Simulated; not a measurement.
MoC:
```cif
data_C6Mo6
_chemical_formula_sum 'Mo6 C6'
_space_group_name_H-M_alt 'P 1'
_space_group_IT_number 1
_cell_length_a 3.03728
_cell_length_b 3.03728
_cell_length_c 15.23795
_cell_angle_alpha 90.000
_cell_angle_beta 90.000
_cell_angle_gamma 120.000
loop_
_space_group_symop_operation_xyz
  'x, y, z'
loop_
_atom_site_label
_atom_site_type_symbol
_atom_site_fract_x
_atom_site_fract_y
_atom_site_fract_z
_atom_site_occupancy
Mo1 Mo 0.66667 0.33333 0.92371 1
Mo2 Mo 0.33333 0.66667 0.07629 1
Mo3 Mo 0.33333 0.66667 0.42371 1
Mo4 Mo 0.66667 0.33333 0.57629 1
Mo5 Mo 0.00000 0.00000 0.25000 1
Mo6 Mo 0.00000 0.00000 0.75000 1
C1 C 0.66667 0.33333 0.33373 1
C2 C 0.33333 0.66667 0.66627 1
C3 C 0.33333 0.66667 0.83373 1
C4 C 0.66667 0.33333 0.16627 1
C5 C 0.00000 0.00000 0.00000 1
C6 C 0.00000 0.00000 0.50000 1
```

Relaxed with PBEsol.

Decompose the optical modes at the zone centre into irreducible representations, and say which are infrared and Raman allowed.

Point group 6/mmm: Γ_opt = 2A1g + 3A2u + 3B1g + 3B2u + 2E1g + 3E1u + 3E2g + 3E2u. Infrared: A2u, E1u. Raman: A1g, E1g, E2g.

Assign frequencies (DFPT, PBEsol (plane waves, PAW)).

E2u 64, E2g 109, E1u 119, E2g 124, E1g 127, B2u 156, B1g 163, A1g 213, B1g 244, A2u 252, E2u 438, E1g 476, A2u 483, E1u 495, B2u 533, E2g 538, B1g 584, E2u 650, E1u 653, A2u 654, A1g 669, B2u 700 cm⁻¹.

Subscripts of B labels follow the axes of the standard setting.

Space group P6_3/mmc. The first step of the workflow began from a Materials Project structure, measured or hypothetical; the Crystallography Open Database copy checked does not list it. Whether it is the stable phase at ambient conditions was not checked. The PBEsol relaxation kept the symmetry of its start; its stability against distortions is not shown here. The run is not spin-polarised. As this level gives no gap, phonon frequencies hold no LO–TO term and depend on the k-mesh and smearing (Fermi–Dirac, 0.1 eV here).

Potentials: the later of the program's two PAW sets.
